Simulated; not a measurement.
**YAl₃ and its competing phases**

Level of theory: DFT PBE, scalar-relativistic, plane waves, PAW. Settings: cutoff 420 eV, Γ-centred meshes spaced at most about 0.3 Å⁻¹, and about 0.25 Å⁻¹ or finer for metals (2π included), Gaussian smearing. No spin polarisation.

Formation energies are uncorrected and refer to the elements' standard structures at the same level.

These are static total energies at zero pressure.

The competitors are the elements and 5 reference phases of this chemical system (from databases or known types: Y2Al, Y3Al2, YAl, YAl2, YAl3), relaxed at the same level; other known phases may be missing.

The candidate was reached from: close-packed layers stacked ABAB.

```
Y Al
1.0
     3.28636    0.00000    0.00000
    -1.64318    2.84607    0.00000
     0.00000    0.00000    9.05151
Y Al
1 3
Direct
  0.00000 0.00000 0.00000
  0.33333 0.66667 0.27588
  0.00000 0.00000 0.50000
  0.33333 0.66667 0.72412
```

Q: Is it stable, and against what?

A: Not the lowest form: another structure of the same formula lies lower. Its formation energy is 0.016 eV/atom. The lowest competing phase at this composition is this:

```
phase         space group             source  share of atoms  ΔE_f (eV/atom)
 YAl3  P6_3/mmc (No. 194)  Materials Project          1.0000          -0.443
```

The candidate lies 0.46 eV/atom above this phase. The candidate matches no cell in the subsets of the Crystallography Open Database and the Materials Project at hand. A phase this far over the hull is unlikely to be made.
